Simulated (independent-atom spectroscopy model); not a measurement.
**Ca₂Zn₃Au₉: ion backscattering**

Material: Ca₂Zn₃Au₉, density 13.057 g/cm³ (from a DFT-relaxed cell). Calculated for a thin film: kinematic factor at the mean atomic weight, Rutherford cross section in the laboratory frame with L'Ecuyer screening, area = atoms × cross section. Energy loss, isotope splitting and nuclear resonances are left out, resolution is ideal, and atoms about as light as the ion give no peak.

Input settings:

```yaml
task: "rbs"
elements: ["Ca", "Zn", "Au"]
counts: [2, 3, 9]
density: 13.057   # g/cm^3
ion: "He"
ion_energy: 1.0   # MeV
scattering_angle: 170   # deg
```

Conditions: 1 MeV ⁴He ions, scattering angle 170°.

```
energy (keV)  assignment  relative intensity  kinematic factor  cross section (b/sr)
         672          Ca                 1.4            0.6718                  2.05
         784          Zn                 4.9            0.7840                  4.66
         922          Au               100.0            0.9225                  31.7
```

Q: How do the shares of the listed intensity compare with the atomic fractions?

A: Au: 94.0 % of the intensity, 64.3 % of the atoms; Zn: 4.6 % of the intensity, 21.4 % of the atoms; Ca: 1.4 % of the intensity, 14.3 % of the atoms. The Rutherford cross section grows roughly as Z².
